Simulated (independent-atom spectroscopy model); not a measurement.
LaCoC₂: X-ray fluorescence

Material: LaCoC₂, density 6.833 g/cm³ (from a DFT-relaxed cell). Calculated with the Sherman equation for a thick sample under monochromatic light: primary fluorescence only, ideal detector. Only a fixed set of main lines is modelled (Kα, Kβ; from Sc Lℓ, Lη, Lα, Lβ1-4,6,15, Lγ1-3; from Gd Mα and Mβ, which are rough), and Siegbahn partners within 80 eV are merged at their weighted mean. Lines under 1 keV or 0.3 % are left out.

Conditions: 20.216 keV photons, incidence 45°, take-off 45° from the surface.

```tsv
energy (keV)	assignment	relative intensity	depth (μm)
4.121	La Lℓ	1.2	2.9
4.529	La Lη	0.62	3.6
4.649	La Lα1,2	40.0	3.8
5.042	La Lβ1	28.5	4.6
5.062	La Lβ4	7.0	4.6
5.143	La Lβ3	11.1	4.8
5.212	La Lβ6	0.46	4.9
5.384	La Lβ2,15	9.1	5.3
5.792	La Lγ1	2.9	2.8
6.069	La Lγ2,3	2.1	2.4
6.925	Co Kα1,2	100.0	2.9
7.649	Co Kβ1,3	17.0	3.6
```

The depth is the 1/e sampling depth of each line in this geometry.

**Question.** How do the shares of the listed intensity compare with the atomic fractions?

**Answer.** Co: 53.2 % of the intensity, 25.0 % of the atoms; La: 46.8 % of the intensity, 25.0 % of the atoms. Excitation, fluorescence yield and absorption in the matrix differ from line to line. No peak is listed for C (not excited, outside the range or under the cut).
